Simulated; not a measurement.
TiTe$_{2}$ (CdI2 type, P-3m1) is relaxed with r²SCAN+D4 in a plane-wave PAW code. What lattice parameters of the conventional cell result?

a = 3.793 Å, c = 6.647 Å.

Give the free coordinates with the occupied sites.

In one choice of origin and axes:

```json
[
 {"atom": "Ti", "site": "1a", "symmetry": "-3m.", "x": "0.0000", "y": "0.0000", "z": "0.0000"},
 {"atom": "Te", "site": "2d", "symmetry": "3m.", "x": "0.3333", "y": "0.6667", "z": "0.2545"}
]
```

Is it a metal or does it have a gap at this level?

No gap at this level.

Symmetry was held in the r²SCAN+D4 relaxation; of distortions, only those at the zone centre were tested. The run is not spin-polarised. Spin–orbit coupling is left out wherever it is not named.

Potentials: the later of the program's two PAW sets.
